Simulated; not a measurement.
Values for one crystal, relaxed and computed with PBEsol in a plane-wave PAW code; other levels are named.

| Quantity | Result |
|---|---|
| Volume per atom | 5.88 Å³ |
| Band gap | 4.96 eV (indirect) |
| HSE06 gap on the PBEsol cell | 6.52 eV |
| Largest static χ(2) component | 5.4 pm/V |
| Electron effective mass | 0.30, 0.50, 0.50 mₑ (principal values) |
| Smallest direct gap on the standard path | 8.21 eV |
| Elastic constants (relaxed ions, GPa) | C11 = 948, C12 = 139, C13 = 61.6, C33 = 1050, C44 = 333 |

### Question
Pick the material that matches.
A. ZnCdSeS, P3m1 (Zn on 1b, Cd on 1a, Se on 1b, S on 1a)
B. GaN, wurtzite
C. Sr3SbN, anti-perovskite
D. BN, wurtzite

### Answer
D, BN, wurtzite

Space group P6_3mc (wurtzite). The cell was relaxed with PBEsol under the symmetry of its start.

Potentials: the later of the program's two PAW sets.
